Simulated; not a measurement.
**Which oxides hold their oxygen?**

At an interface, oxygen moves towards the element that binds it most strongly. Formation energy per oxygen atom ranks the binary oxides, and the reference for it cancels in every difference. The reference row is α-quartz SiO2. Reaction per O atom: the row's oxide plus the reference's other element gives the reference oxide plus the row's element.

Levels of theory: ΔH_f: r²SCAN, 0 K, against the elements in the same set-up, no fitted corrections; the partner's electronegativity: pymatgen's element table.

Runs started from generated or typed cells of the structure named: La2O3; TiO2. Spin–orbit coupling is left out unless named. ΔH_f counts from the lowest computed solid of each element, oxygen or nitrogen as a molecular crystal: La (P6_3/mmc), O (C2/m, antiferromagnetic), Si (Fd-3m), Ti (P6/mmm, the ω phase rather than the usual hcp).

Definitions used: energy per O = ΔH_f × atoms per O; reaction energy = reference − row (positive: the row is not reduced).

α-quartz SiO2, the reference, has ΔH_f −2.994 eV/atom, atoms per O 1.500, the partner's electronegativity 1.90. That gives energy per O: −2.994 × 1.500 = −4.491 eV; reaction energy: (−4.491) − (−4.491) = 0.00 eV.

La2O3 (P-3m1) has ΔH_f −3.658 eV/atom, atoms per O 1.667, the partner's electronegativity 1.10. That gives energy per O: −3.658 × 1.667 = −6.098 eV; reaction energy: (−4.491) − (−6.098) = 1.61 eV.

α-cristobalite SiO2 has ΔH_f −2.988 eV/atom, atoms per O 1.500, the partner's electronegativity 1.90. By the same steps, energy per O −4.482 eV, reaction energy −0.01 eV.

TiO2 (Pbca) has ΔH_f −3.294 eV/atom, atoms per O 1.500, the partner's electronegativity 1.54. By the same steps, energy per O −4.941 eV, reaction energy 0.45 eV.

In order of reaction energy, most stable first: La2O3 (1.61 ± 0.071), TiO2 (0.45 ± 0.065), α-quartz SiO2 (0.00 ± 0.065) ≈ α-cristobalite SiO2 (−0.01 ± 0.065). The ± follows from allowances picked for this note (ΔH_f 0.04 eV/atom, 0.025 eV on the figure itself), carried to first order and added in quadrature, each row's own inputs moving alone; ≈ joins neighbours closer than their two ± added in quadrature. 2 of the 3 others clearly beat the reference on this figure.

Not reduced by the reference's element: La2O3, TiO2 (the elements of such rows can in turn scavenge oxygen from α-quartz SiO2). Reduced: none.

Decision: La2O3 comes first by reaction energy. This holds for the figure and assumptions above, and the caveats below decide whether it survives in a device.

Lower oxides of the row's element, ternary and intermetallic products and entropy are ignored and can undo a positive result. Uncorrected formation energies carry the functional's error for the molecule, which cancels in the reaction energy. Phases over 50 meV/atom above the lowest one at hand were not drawn (by r²SCAN where it compared them, else by the largest value; a layered or molecular lowest phase counts only with a dispersion term); other phases could lie lower still. Rows were sampled with a lean to familiar crystals, related or not, whatever their agreement with measurement; tables with many equal figures were not kept. Limits of the draw: ΔH_f under −0.1 eV/atom; for ΔH_f, runs without a dispersion term, and no Mn. As a rule kept out of such tables: 4f compounds, open-shell compounds run without a Hubbard term, cells found unstable in the tests at hand, cells close to a higher symmetry, and runs set to a pressure or over 12 % in volume from the crystal's fullest run.
